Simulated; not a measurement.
HSi₃:
```yaml
crystal:
  lattice:
    - [3.87302, 0.00000, 0.00000]
    - [-1.93651, 3.35413, 0.00000]
    - [0.00000, 0.00000, 46.00000]
  atoms:
    - { symbol: Si, position: [0.00000, 0.00000, 0.42351] }
    - { symbol: Si, position: [0.33333, 0.66667, 0.44001] }
    - { symbol: Si, position: [0.33333, 0.66667, 0.49142] }
    - { symbol: Si, position: [0.66667, 0.33333, 0.50858] }
    - { symbol: Si, position: [0.66667, 0.33333, 0.55999] }
    - { symbol: Si, position: [0.00000, 0.00000, 0.57649] }
    - { symbol: H, position: [0.00000, 0.00000, 0.39079] }
    - { symbol: H, position: [0.00000, 0.00000, 0.60921] }
```
The layer is periodic in x and y and isolated along z.

Relaxed with PBE.

All from PBE (plane waves, PAW), unless another level is named. Give the ionisation potential (Kohn–Sham).

4.85 eV.

Next, the hole effective mass, in the valley at Γ?

band 1: 0.89 mₑ; band 2: 0.13 mₑ.

Predict the electron affinity (Kohn–Sham).

3.70 eV.

Space group P-3m1 (diamond (111) sheet of 3 bilayers). The layer was typed in or built on a layer type; whether it exists free-standing was not checked. The cell was relaxed with PBE under the symmetry of its start; whether a distortion lowers the energy is not shown.

Potentials: the later of the program's two PAW sets.

Edges and masses are those of Kohn–Sham bands, whose gap is no quasiparticle gap.
